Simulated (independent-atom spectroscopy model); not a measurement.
## Electron backscattering and penetration of CsHg₂

Material: CsHg₂, density 7.587 g/cm³ (from a DFT-relaxed cell). Simulated by single-scattering Monte Carlo in a thick homogeneous target (6000 tracks per energy, so values carry statistical noise): Dirac partial-wave elastic cross sections of free atoms and continuous slowing down by the Joy-Luo formula, without straggling or secondary electrons. Tracks are followed down to 3 % of the beam energy or 100 eV, whichever is larger.

Beam tilt 60° from the normal.

| beam (keV) | backscatter coefficient | mean exit energy / beam energy | depth holding 99 % of tracks (nm) | median deposition depth (nm) | radius holding 90 % of exits (nm) |
| --- | --- | --- | --- | --- | --- |
| 2 | 0.59 | 0.75 | 46 | 9.6 | 26 |
| 10 | 0.61 | 0.82 | 420 | 110 | 220 |
| 20 | 0.62 | 0.83 | 1200 | 320 | 630 |

Run: 0.72 s of CPU time on 1 thread of Intel(R) Xeon(R) Processor @ 2.60GHz (shared host), peak memory 0.87 GiB.
